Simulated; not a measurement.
Bi$_{2}$Te$_{3}$:
Space group R-3m, hexagonal axes (No. 166); a = b = 4.4016 Å, c = 31.6024 Å, α = β = 90.00°, γ = 120.00°

```
atom  site  symmetry       x       y       z
----  ----  --------  ------  ------  ------
Bi      6c        3m  0.0000  0.0000  0.3980
Te      6c        3m  0.0000  0.0000  0.2146
Te      3a       -3m  0.0000  0.0000  0.0000
```
(The calculation used a cell of 5 atoms; values per cell refer to that cell.)

Relaxed at zero pressure with r²SCAN+D4 in a plane-wave PAW code.

Question: The volume is lowered by 9 % and shape and atoms relax at that volume. What pressure results, and how do the axes share the change?

Answer: 3.7 GPa; a -2.2 %, b -2.2 %, c -4.9 %; the energy rises by 32 meV/atom.

Question: The gap sampled on the k-mesh is 0.74 eV before. And after?

Answer: 0.50 eV.

Question: Give the new structure.

Answer: 
Space group R-3m, hexagonal axes (No. 166); a = 4.305 Å, b = 4.305 Å, c = 30.066 Å, α = 90.00°, β = 90.00°, γ = 120.00°

```json
[
 {"atom": "Bi", "site": "6c", "symmetry": "3m", "x": "0.0000", "y": "0.0000", "z": "0.4001"},
 {"atom": "Te", "site": "6c", "symmetry": "3m", "x": "0.0000", "y": "0.0000", "z": "0.2092"},
 {"atom": "Te", "site": "3a", "symmetry": "-3m", "x": "0.0000", "y": "0.0000", "z": "0.0000"}
]
```

The phase is kept; no other phase was compared at this pressure.

The r²SCAN+D4 relaxation kept the symmetry of its start. Spin–orbit coupling is left out wherever it is not named.

Potentials: the earlier of the program's two PAW sets. The files were generated under PBE; for other functionals the program regenerates the frozen cores, and for LDA and PBEsol the local potential too.
